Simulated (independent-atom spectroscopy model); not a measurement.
# Ion backscattering of Cs₂TlBiF₆

Material: Cs₂TlBiF₆, density 5.725 g/cm³ (from a cell in the Crystallography Open Database). Calculated for a thin film: kinematic factor at the mean atomic weight, Rutherford cross section in the laboratory frame with L'Ecuyer screening, area = atoms × cross section. Energy loss, isotope splitting and nuclear resonances are left out, resolution is ideal, and atoms about as light as the ion give no peak.

Conditions: 0.3 MeV ¹H ions, scattering angle 170°.

```
energy (keV)  assignment  relative intensity  kinematic factor  cross section (b/sr)
       243.0           F                 7.4            0.8100                  1.17
       291.1          Cs                90.1            0.9704                  42.7
       294.2          Tl                95.4            0.9806                  90.4
       294.3          Bi               100.0            0.9810                  94.7
```

Question: How do the shares of the listed intensity compare with the atomic fractions?

Answer: Bi: 34.1 % of the intensity, 10.0 % of the atoms; Tl: 32.6 % of the intensity, 10.0 % of the atoms; Cs: 30.8 % of the intensity, 20.0 % of the atoms; F: 2.5 % of the intensity, 60.0 % of the atoms. The Rutherford cross section grows roughly as Z².
